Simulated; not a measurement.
Data:

GaN:
```
GaN
1.0
    3.17476     0.00000     0.00000
   -1.58738     2.74942     0.00000
    0.00000     0.00000     7.52309
Ga N
2 2
Cartesian
  1.58738   0.91647   1.88077
  0.00000   1.83295   5.64232
  0.00000   0.00000   5.64232
  0.00000   0.00000   1.88077
```

This is the r²SCAN+D4-relaxed structure.

Q: All from plane-wave PAW r²SCAN+D4, unless another level is named. Predict the Born charges (a third of the trace).

A: Ga +2.37, N -2.37 e.

Q: And the electronic dielectric constant ε∞ (DFPT)?

A: 5.16 (xx = yy), 3.01 (zz).

Q: And the Bader charges?

A: Ga +1.61, N -1.61 e.

Space group P6_3/mmc. The workflow started from a Materials Project entry (that database holds measured and hypothetical structures alike); the Crystallography Open Database copy checked does not list it. It is not the phase usual at ambient conditions (space group No. 186, 216). Symmetry was held in the r²SCAN+D4 relaxation; phonons on a q-mesh show weakly imaginary modes. Scalar-relativistic: spin–orbit coupling is off unless named, which matters more the heavier the elements.

Potentials: the earlier of the program's two PAW sets. The files were generated under PBE; for other functionals the program regenerates the frozen cores, and for LDA and PBEsol the local potential too.
